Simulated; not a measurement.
This cell of SnSb (rock salt) is off equilibrium:

```yaml
crystal:
  lattice:
    - [0.00000, 3.01957, 3.01957]
    - [3.01957, 0.00000, 3.01957]
    - [3.01957, 3.01957, 0.00000]
  atoms:
    - { symbol: Sn, position: [0.46136, 0.46136, 0.53864] }
    - { symbol: Sb, position: [0.03767, 0.03767, 0.96233] }
```

Method: LDA (plane waves to 420 eV, PAW, scalar-relativistic). k mesh 13×13×13 (Γ-centred), Fermi-Dirac smearing 0.05 eV. Compression counts positive. With partly filled bands, energies and forces of such displacements shift with the k mesh and the smearing. SnSb was relaxed with its symmetry unable to fall. Spin-orbit coupling is left out, though Sb is heavy.

**Question.** What forces act on the atoms (eV/Å, Cartesian)?

**Answer.** 
```
atom     Fx     Fy      Fz
----  -----  -----  ------
Sn1   0.000  0.000   2.569
Sb2   0.000  0.000  -2.569
```

**Question.** What is the stress tensor (GPa)?

**Answer.** 
```
   -2.8      0.0      0.0
    0.0     -2.8      0.0
    0.0      0.0     20.1
```
The pressure, a third of the trace, is 4.8 GPa.

(A displaced cell: forces are minus the slopes of the energy, force constants its curvatures, and phonons follow from these.)
